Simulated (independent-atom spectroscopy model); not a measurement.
Simulated ion backscattering from a thin film (Rutherford cross sections with L'Ecuyer screening, mean atomic weights, no energy loss or resonances); ideal resolution, and atoms about as light as the ion give no peak. Conditions: 1 MeV ⁴He ions, scattering angle 170°.

Problem. Which composition gives this spectrum?

```tsv
energy (keV)	relative intensity
362	3.6
736	9.2
924	100.0
```

In this model the signal per atom, relative to the largest, is 0.00911 for the peak at 362, 0.0915 for the peak at 736, 1.00 for the peak at 924.

A. Cr₂HgO₄
B. Cr₂HgO₇
C. CrHg₅O₆
D. CrHgO₄

Solution. D. Assignments: 362 O, 736 Cr, 924 Hg. Intensity over signal per atom gives O 3.6/0.00911 ≈ 400, Cr 9.2/0.0915 ≈ 100, Hg 100.0/1.00 ≈ 100, in the ratio 4 : 1 : 1.
